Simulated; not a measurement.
hypothetical NbP (CsCl type)

```xyz
4
Lattice="6.1583 0.0000 0.0000 3.0792 3.0792 0.0000 0.0000 0.0000 3.0792" Properties=species:S:1:pos:R:3 pbc="T T T"
Nb     0.0000     0.0000     0.0000
Nb     3.0792     0.0000     0.0000
P      1.5396     1.5396     1.5396
P      4.6187     1.5396     1.5396
```

The atoms are displaced by Q × the pattern below (from a DFPT mode at M = (0.5, 0.5, 0.0), largest move 1; Q in Å), at fixed cell. It is one choice among 2 degenerate patterns. (q is in reciprocal vectors of the primitive cell; the cell shown is doubled to hold the pattern.)

```
atom       x       y      z
----  ------  ------  -----
Nb1    0.000  -1.000  0.000
Nb2    0.000   1.000  0.000
P3    -0.667   0.000  0.000
P4     0.667   0.000  0.000
```

These are PBEsol (plane waves to 420 eV, PAW, scalar-relativistic) values and carry that method's errors. k mesh 15×15×15 (Γ-centred), Fermi-Dirac smearing 0.05 eV. With partly filled bands, energies and forces of such displacements shift with the k mesh and the smearing. NbP is run without spin polarisation. NbP was placed on the CsCl prototype; in this space group it isn't among the measured cells at hand, so it is a hypothetical phase, unless it forms under other conditions. NbP was relaxed with its symmetry unable to fall.

At one point of the scan the forces (eV/Å) are:

| atom | Fx | Fy | Fz |
|---|---|---|---|
| Nb1 | 0.000 | -2.758 | 0.000 |
| Nb2 | 0.000 | 2.758 | 0.000 |
| P3 | -0.439 | 0.000 | 0.000 |
| P4 | 0.439 | 0.000 | 0.000 |

Question: Which point is it?
(A) Q = -0.047 Å
(B) Q = -0.093 Å
(C) Q = -0.233 Å
(D) Q = -0.140 Å

Answer: C, Q = -0.233 Å

(For displaced atoms, the force is minus the slope of the energy, and its curvature is a force constant, which sets phonon frequencies.)
